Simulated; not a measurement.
Ga$_{2}$O$_{3}$:
```xyz
10
Lattice="2.4924 1.4390 4.4803 -2.4924 1.4390 4.4803 0.0000 -2.8780 4.4803" Properties=species:S:1:pos:R:3 pbc="T T T"
Ga     0.0000     0.0000     4.7769
Ga     0.0000     0.0000     1.9435
Ga     0.0000     0.0000     8.6640
Ga     0.0000     0.0000    11.4973
O     -0.9789     1.4390     7.8405
O     -0.7567    -1.5673     7.8405
O      1.7357     0.1283     7.8405
O      0.9789    -1.4390     5.6004
O      0.7567     1.5673     5.6004
O     -1.7357    -0.1283     5.6004
```

Relaxed with r²SCAN. Special points in fractions of this cell's reciprocal vectors: Γ (0.000, 0.000, 0.000); T (0.500, 0.500, 0.500); H2 (0.765, 0.235, 0.500); H0 (0.500, -0.235, 0.235); L (0.500, 0.000, 0.000); S0 (0.368, -0.368, 0.000); S2 (0.632, 0.000, 0.368); F (0.500, 0.000, 0.500).

Problem. List the band energies nearest the valence-band maximum at these points for plane-wave PAW r²SCAN.

Solution. In eV from the valence-band maximum; about four levels below and three above (degenerate sets whole), none deeper than 8.9 eV; points with the same levels are listed once.

```csv
k,below,above
Γ,-0.32 -0.31 -0.31 -0.26 -0.26,3.55 7.53 7.68
T,-0.30 -0.30 -0.30 -0.30,6.65 6.65 8.75 8.75
H2,-0.58 -0.58 -0.34 -0.34,7.54 7.54 8.10 8.10
L,-1.00 -1.00 -0.16 -0.16,7.23 7.23 7.56 7.56
S0,-0.63 -0.52 -0.49 -0.17,7.33 7.44 8.02
F,-0.87 -0.70 -0.25 -0.15,7.38 7.57 8.45
```

Space group R-3c (corundum). The cell was relaxed with r²SCAN under the symmetry of its start. Spin–orbit coupling is left out wherever it is not named.

Potentials: the later of the program's two PAW sets.
